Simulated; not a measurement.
Ti2AlC:
```cif
data_C2Al2Ti4
_chemical_formula_sum 'Ti4 Al2 C2'
_space_group_name_H-M_alt 'P63/mmc'
_space_group_IT_number 194
_space_group_name_Hall '-P 6c 2c'
_cell_length_a 3.03739
_cell_length_b 3.03739
_cell_length_c 13.63066
_cell_angle_alpha 90.000
_cell_angle_beta 90.000
_cell_angle_gamma 120.000
loop_
_atom_site_label
_atom_site_type_symbol
_atom_site_symmetry_multiplicity
_atom_site_Wyckoff_symbol
_atom_site_fract_x
_atom_site_fract_y
_atom_site_fract_z
_atom_site_occupancy
Ti1 Ti 4 f 0.33333 0.66667 0.08335 1
Al1 Al 2 d 0.66667 0.33333 0.25000 1
C1 C 2 a 0.00000 0.00000 0.00000 1
```

Relaxed with PBEsol.

Question: Decompose the optical modes at the zone centre into irreducible representations, and say which are infrared and Raman allowed.

Answer: Point group 6/mmm: Γ_opt = A1g + 2A2u + 2B1g + 2B2u + E1g + 2E1u + 2E2g + 2E2u. Infrared: A2u, E1u. Raman: A1g, E1g, E2g.

Question: Assign frequencies (DFPT, DFT-PBEsol with PAW potentials).

Answer: E2u 98, E2g 150, B2u 150, E1u 177, B1g 255, E2g 275, E1g 275, A2u 317, A1g 368, B1g 400, A2u 610, B2u 616, E1u 664, E2u 664 cm⁻¹.

Subscripts of B labels follow the axes of the standard setting.

Space group P6_3/mmc. The workflow started from a Materials Project entry (that database holds measured and hypothetical structures alike); the Crystallography Open Database copy checked does not list it. Whether it is the stable phase at ambient conditions was not checked. Symmetry was held in the PBEsol relaxation; its stability against distortions is not shown here. The run is not spin-polarised. As this level gives no gap, phonon frequencies hold no LO–TO term and depend on the k-mesh and smearing (Fermi–Dirac, 0.1 eV here).

Potentials: the earlier of the program's two PAW sets. The files were generated under PBE; for other functionals the program regenerates the frozen cores, and for LDA and PBEsol the local potential too.
